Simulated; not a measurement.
From formation energies to a reaction energy: Ti3Ge8Mo

Theory: DFT PBE, scalar-relativistic, plane waves, PAW. All cells share a 420 eV cutoff and Γ-centred k meshes spaced at most about 0.3 Å⁻¹ (about 0.25 or finer for metals, 2π included). No spin polarisation.

The zero of energy is the elements' standard structures at the same level; no fitted shifts are applied.

These are static total energies at zero pressure. The k mesh leaves some 4 meV/atom of noise in the energy of each metallic cell.

A trial structure of Ti3Ge8Mo (reached from: Ti/Mo ordered on a cell of TiGe2; relaxed: space group C222 (No. 21), a = 5.019 Å, b = 8.636 Å, c = 8.824 Å) has a formation energy of -0.338 eV/atom. It holds Ge–Ge chains (shortest 2.63 Å). At its composition the lowest mixture among the elements and 12 reference phases computed alike (others may be missing) consists of these:

| phase | source | ΔE_f (eV/atom) |
| --- | --- | --- |
| Ge2Mo (Pnma) | COD | -0.162 |
| TiGe2 (Fddd) | COD | -0.424 |

**Question.** Write the balanced decomposition and find its energy per atom, per formula unit and per mole of formula units.

**Answer.** Balancing Ti, Ge and Mo gives Ti3Ge8Mo → Ge2Mo + 3 TiGe2. The left side holds 12 atoms, and the products take 3/12 (Ge2Mo) and 9/12 (TiGe2) of them. The mixture therefore lies at 3/12 × (-0.162) + 9/12 × (-0.424) = -0.359 eV/atom. The reaction energy is -0.359 − (-0.338) = -0.021 eV/atom. Times 12 atoms that is -0.252 eV per Ti3Ge8Mo, and times 96.485 it is -24 kJ per mole of Ti3Ge8Mo. Decomposition is downhill, so the trial structure is unstable against this mixture. A margin this small is within the errors of the functional.
